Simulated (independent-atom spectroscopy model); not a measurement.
Calculated: angle-resolved photoelectron peak ratio of a uniform film on a substrate, with effective attenuation lengths from TPP-2M inelastic mean free paths (nominal band gaps) corrected for elastic scattering by the single-scattering albedo, Dirac-Hartree-Slater cross sections, magic-angle geometry in the dipole approximation. Angles are from the surface normal. Film Ag (9.7 g/cm³) on Al₂O₃ (3.95 g/cm³), photon energy 1486.7 eV, peaks Ag 3d5/2 (film) and O 1s (substrate).

Attenuation lengths: 1.31 nm for the film peak in the film, 1.15 nm for the substrate peak in the film and 2.06 nm in the substrate.

Q: The model is R = R∞·[1 − exp(−d/(L_f cos θ))]/exp(−d/(L_s cos θ)), with L_f and L_s the lengths of the film and substrate peaks in the film, and R∞ = 1.771 the ratio of the two bulk signals. How thick is the film?

```csv
emission angle (°),film/substrate ratio
0,1.01
10,1.03
20,1.09
30,1.22
40,1.44
45,1.61
50,1.84
55,2.19
```

A: d = 0.56 nm. At normal emission 1 − exp(−d/L_f) = 0.349 and exp(−d/L_s) = 0.613, which gives R ≈ 1.01.
